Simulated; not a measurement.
K2LiBiCl6:
```xyz
10
Lattice="0.0000 5.2100 5.2100 5.2100 0.0000 5.2100 5.2100 5.2100 0.0000" Properties=species:S:1:pos:R:3 pbc="T T T"
K      7.8150     7.8150     7.8150
K      2.6050     2.6050     2.6050
Li     5.2100     5.2100     5.2100
Bi     0.0000     0.0000     0.0000
Cl     2.6851     5.2100     5.2100
Cl     7.7348     5.2100     5.2100
Cl     5.2100     2.6851     5.2100
Cl     5.2100     7.7348     5.2100
Cl     5.2100     5.2100     2.6851
Cl     5.2100     5.2100     7.7348
```

Relaxed with r²SCAN.

Give charges and volumes of the independent atoms from Bader basins, r²SCAN (plane waves, PAW).



```
atom  Bader charge (e)  Bader volume (Å³)
----  ----------------  -----------------
K1               +0.91               25.2
Li3              +0.91                3.6
Bi4              +1.77               19.4
Cl5              -0.75               34.9
```

Space group Fm-3m. The first step of the workflow began from a Materials Project structure, measured or hypothetical; the Crystallography Open Database copy checked does not list it. Its standing as an ambient phase is unchecked. The r²SCAN relaxation kept the symmetry of its start; its stability against distortions is not shown here. Scalar-relativistic: spin–orbit coupling is off unless named, which matters more the heavier the elements.

Potentials: the later of the program's two PAW sets.
